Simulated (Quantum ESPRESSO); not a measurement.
```
BaClF
1.0
    4.41580     0.00000     0.00000
    0.00000     4.41580     0.00000
    0.00000     0.00000     7.24800
Cl F Ba
2 2 2
Direct
  0.50000   0.00000   0.64694
  0.00000   0.50000   0.35306
  0.00000   0.00000   0.00000
  0.50000   0.50000   0.00000
  0.50000   0.00000   0.20639
  0.00000   0.50000   0.79361
```
The cell was made here from an entry of the Crystallography Open Database (unchecked): atoms relaxed with PBE in the measured cell (PBE without dispersion, pw.x of a modified build of Quantum ESPRESSO, symmetry kept).  Stability against distortions was not tested.

A lattice sum over point charges, one formal value an element (Ba +2, Cl -1, F -1), with no Sternheimer factor, costs far less than a self-consistent run. Taken along the main axis of each site's self-consistent tensor, it gives:

```csv
site,"V along that axis, point charges (a.u.)"
"Cl (atoms 1, 2)",-0.003
"F (atoms 3, 4)",0.003
"Ba (atoms 5, 6)",0.000
```

Question: How do the values of the PAW reconstruction of the field gradient on a scalar-relativistic PBE ground state (Quantum ESPRESSO, JTH datasets) compare?

Answer: 
```tsv
site	Vzz, PAW (a.u.)	PAW over point charges
Cl	-0.132	39
F	0.026	–
Ba	-0.031	–
```
  Cores are frozen. Against all-electron runs on small test molecules, this scheme's |Vzz| missed by −3 to −9 % on Cl, −6 to +4 % (−29 % in KF) on F. Ba had no test against all-electron runs. Spin–orbit coupling is left out, a limit on Ba.
